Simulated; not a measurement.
Input:

LaLuO$_{3}$:
```
CELL_PARAMETERS angstrom
      4.15307     0.00000     0.00000
      0.00000     4.15307     0.00000
      0.00000     0.00000     4.15307
ATOMIC_POSITIONS crystal
  La 0.00000 0.00000 0.00000
  Lu 0.50000 0.50000 0.50000
  O  0.00000 0.50000 0.50000
  O  0.50000 0.50000 0.00000
  O  0.50000 0.00000 0.50000
```

This is the LDA-relaxed structure.

Q: All from plane-wave PAW LDA, unless another level is named. Predict the Born charges (a third of the trace).

A: La +4.60, Lu +3.80, O -2.80 e.

Q: What about the electronic dielectric constant ε∞ (DFPT)?

A: 5.93.

Space group Pm-3m (cubic perovskite). A made-up cell: these elements were put on the sites of a structure type; neither database checked (COD, Materials Project) lists it. Its standing as an ambient phase is unchecked. The LDA relaxation kept the symmetry of its start. At this level the phase is dynamically unstable (imaginary phonons). Scalar-relativistic: spin–orbit coupling is off unless named, which matters more the heavier the elements.

Potentials: the earlier of the program's two PAW sets. The files were generated under PBE; for other functionals the program regenerates the frozen cores, and for LDA and PBEsol the local potential too.
